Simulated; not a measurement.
An input:

Input:
```yaml
crystal:
  lattice:
    - [1.8124150294, 1.0463983051, 5.988]
    - [-1.8124150294, 1.0463983051, 5.988]
    - [0.0, -2.0927966102, 5.988]
  atoms:
    - { symbol: C, position: [0.0, 0.0, 0.0] }
    - { symbol: Y, position: [0.25793, 0.25793, 0.25793] }
    - { symbol: Y, position: [0.74207, 0.74207, 0.74207] }
kpoints:
  mp_grid: { grid: [8, 8, 8] }
hamiltonian:
  xc: r2scan
  pseudopotentials: { kind: paw }
scf:
  occupations: { method: gaussian, width: 0.05 }
relax:
  f_tol: 0.02
  max_steps: 150
  cell: {}
output: { eigenvalues: true }
```

Question: How many symmetry operations and irreducible k-points will the run report?

Answer: 12 operations, 65 of 512 k-points.

Question: With a cutoff of 500 eV, how many plane waves at Γ?

Answer: 1749.

It took roughly 50 core-seconds on shared server cores.

Space group R-3m. The workflow started from an entry of the Crystallography Open Database (COD). Whether it is the stable phase at ambient conditions was not checked. The r²SCAN relaxation kept the symmetry of its start; whether a distortion lowers the energy is not shown. The run is not spin-polarised.

Potentials: the later of the program's two PAW sets.

The program is a plane-wave DFT code.
